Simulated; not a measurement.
Given:

MgTe:
```cif
data_Mg2Te2
_chemical_formula_sum 'Mg2 Te2'
_space_group_name_H-M_alt 'P 1'
_space_group_IT_number 1
_cell_length_a 4.60877
_cell_length_b 4.60877
_cell_length_c 7.49918
_cell_angle_alpha 90.000
_cell_angle_beta 90.000
_cell_angle_gamma 120.000
loop_
_space_group_symop_operation_xyz
  'x, y, z'
loop_
_atom_site_label
_atom_site_type_symbol
_atom_site_fract_x
_atom_site_fract_y
_atom_site_fract_z
_atom_site_occupancy
Mg1 Mg 0.66667 0.33333 0.00084 1
Mg2 Mg 0.33333 0.66667 0.50084 1
Te1 Te 0.66667 0.33333 0.62436 1
Te2 Te 0.33333 0.66667 0.12436 1
```

This is the PBE-relaxed structure.

Problem. All from PBE (plane waves, PAW), unless another level is named. Predict the electron effective mass with spin–orbit coupling.

Solution. 0.16, 0.17, 0.17 mₑ (principal values).

Problem. Predict the HSE06 gap on the PBE cell.

Solution. 3.22 eV.

Problem. What about the formation energy from the elements (no fitted shifts)?

Solution. -0.88 eV/atom.

Problem. What about the gap with spin–orbit coupling?

Solution. 2.11 eV.

Problem. Predict the valence-band maximum.

Solution. at Γ.

Space group P6_3mc (wurtzite). The PBE relaxation kept the symmetry of its start; of distortions, only those at the zone centre were tested. The references are the lowest solids computed at this level, not always the standard phases. Spin–orbit coupling is left out wherever it is not named.

Potentials: the later of the program's two PAW sets.
